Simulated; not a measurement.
Given:

SiO2:
Space group C222₁ (No. 20); a = 4.899 Å, b = 8.803 Å, c = 8.135 Å, α = β = γ = 90.00°

| atom | site | symmetry | x | y | z |
|---|---|---|---|---|---|
| Si | 8c | 1 | 0.0968 | 0.3362 | 0.4372 |
| O | 8c | 1 | 0.1515 | 0.7195 | 0.0519 |
| O | 4b | .2. | 0.0000 | 0.3459 | 0.2500 |
| O | 4a | 2.. | 0.3024 | 0.0000 | 0.0000 |
(The calculation used a cell of 12 atoms; values per cell refer to that cell.)

This is the LDA-relaxed structure.

### Question
All from LDA (plane waves, PAW), unless another level is named. Estimate the band gap.

### Answer
5.55 eV (direct).

### Question
And the electron effective mass?

### Answer
0.55 mₑ (isotropic).

### Question
And the weight of the conduction-edge state by species (Voronoi cells)?

### Answer
O 83 %, Si 17 %.

### Question
And the valence-band maximum?

### Answer
at Γ.

Space group C222_1. The workflow started from a Materials Project entry (that database holds measured and hypothetical structures alike); the Crystallography Open Database files this formula in space group No. 20, but the cells were not matched. It is not the phase usual at ambient conditions (space group No. 92, 152, 154). The LDA relaxation kept the symmetry of its start; phonons on a q-mesh show weakly imaginary modes.

Potentials: the later of the program's two PAW sets.
